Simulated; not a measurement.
Mg₄Te₃S in space group Pmm2 (No. 25; Pearson symbol oP8) under volume change, plane-wave PAW LDA, shape and atoms relaxed at each volume.

```csv
V (Å³/atom),E − E(relaxed) (meV/atom),P (GPa),gap on the k-mesh (eV)
26.645,36.7,4.77,1.79
27.523,15.6,2.98,1.79
28.402,3.7,1.39,1.77
29.280,0.0,0.00,1.75
30.159,3.3,-1.18,1.71
31.037,12.7,-2.20,1.66
31.915,27.2,-3.08,1.60
```

Task: What does a third-order Birch–Murnaghan fit give for V₀, B₀ and B′?

Result: V₀ = 29.29 Å³/atom, B₀ = 42.3 GPa, B′ = 3.8.

Task: How does the gap respond to pressure near equilibrium?

Result: dE_g/d ln V ≈ -1.1 eV, so dE_g/dP = −(dE_g/d ln V)/B₀ ≈ 26 meV/GPa (for the gap sampled on this mesh).

The workflow started from a Materials Project entry (that database holds measured and hypothetical structures alike); the Crystallography Open Database copy checked does not list it. Whether it is the stable phase at ambient conditions was not checked. Symmetry was held in the LDA relaxation; of distortions, only those at the zone centre were tested. Spin–orbit coupling is left out wherever it is not named.

Potentials: the later of the program's two PAW sets.
